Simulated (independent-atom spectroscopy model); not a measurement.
Calculated: specular X-ray reflectivity by Parratt recursion with Névot-Croce roughness and Henke factors; no beam divergence or background; θ is the grazing angle of incidence, not 2θ. Photon energy 8047.8 eV (λ = 1.5406 Å).

Question: A film of CuO lies on Si (density 2.33 g/cm³, roughness 0.34 nm). What thickness, density and surface roughness give this curve?

(θ (°), log₁₀ R): (0.080, 0.00), (0.110, -0.01), (0.140, -0.01), (0.170, -0.01), (0.200, -0.01), (0.230, -0.01), (0.260, -0.02), (0.290, -0.03), (0.320, -0.05), (0.350, -0.41), (0.380, -0.57), (0.410, -1.39), (0.440, -1.16), (0.470, -1.21), (0.500, -2.32), (0.530, -1.59), (0.560, -1.59), (0.590, -2.43), (0.620, -2.17), (0.650, -1.87), (0.680, -2.25), (0.710, -3.04), (0.740, -2.28), (0.770, -2.24), (0.800, -2.85), (0.830, -3.06), (0.860, -2.50), (0.890, -2.59), (0.920, -3.34), (0.950, -3.15), (0.980, -2.73), (1.010, -2.89), (1.040, -3.71), (1.070, -3.30), (1.100, -2.95), (1.130, -3.15), (1.160, -4.00), (1.190, -3.48), (1.220, -3.16), (1.250, -3.38), (1.280, -4.22), (1.310, -3.66), (1.340, -3.35), (1.370, -3.57), (1.400, -4.40), (1.430, -3.85), (1.460, -3.54), (1.490, -3.75), (1.520, -4.56), (1.550, -4.05), (1.580, -3.71), (1.610, -3.90), (1.640, -4.69), (1.670, -4.24), (1.700, -3.88), (1.730, -4.05), (1.760, -4.80), (1.790, -4.44), (1.820, -4.05), (1.850, -4.18)

Answer: The curve was made with thickness 35.6 nm, density 6.14 g/cm³ and roughness 0.31 nm. In a fit the fringe spacing fixes the thickness, the fringe contrast, and the critical angle where the film's is the higher one, the density, and the decay at high angle the roughness. Three successive clear minima on this grid, from 1.52° to 1.76°, give λ/(2Δsin θ) ≈ 37 nm without a refraction correction.
